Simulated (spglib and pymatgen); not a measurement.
Space group R3m, hexagonal axes (No. 160); a = 3.8079 Å, b = 3.8079 Å, c = 46.7118 Å, α = 90.00°, β = 90.00°, γ = 120.00°

```
atom  site  symmetry       x       y       z
----  ----  --------  ------  ------  ------
Zn      3a        3m  0.0000  0.0000  0.7334
Zn      3a        3m  0.0000  0.0000  0.1333
Zn      3a        3m  0.0000  0.0000  0.5334
Zn      3a        3m  0.0000  0.0000  0.2667
Zn      3a        3m  0.0000  0.0000  0.0000
S       3a        3m  0.0000  0.0000  0.6833
S       3a        3m  0.0000  0.0000  0.0834
S       3a        3m  0.0000  0.0000  0.4834
S       3a        3m  0.0000  0.0000  0.2167
S       3a        3m  0.0000  0.0000  0.9500
```

Question: Which reflections appear in the electron diffraction pattern down [210]?

Answer: one of each Friedel pair, out to 0.64 1/Å (kinematic intensities, thin crystal, no double diffraction; above 0.5 % of the strongest):

```json
[
 {"hkl": "0 0 15", "g (1/Å)": "0.321", "d (Å)": "3.114", "I (%)": "100"},
 {"hkl": "1 -2 0", "g (1/Å)": "0.525", "d (Å)": "1.904", "I (%)": "89"},
 {"hkl": "1 -2 15", "g (1/Å)": "0.616", "d (Å)": "1.624", "I (%)": "32"},
 {"hkl": "1 -2 -15", "g (1/Å)": "0.616", "d (Å)": "1.624", "I (%)": "32"},
 {"hkl": "0 0 30", "g (1/Å)": "0.642", "d (Å)": "1.557", "I (%)": "1.5"}
]
```

Structure: Materials Project mp-13456, relaxed with DFT. Worked out with spglib and pymatgen to 0.01 Å.
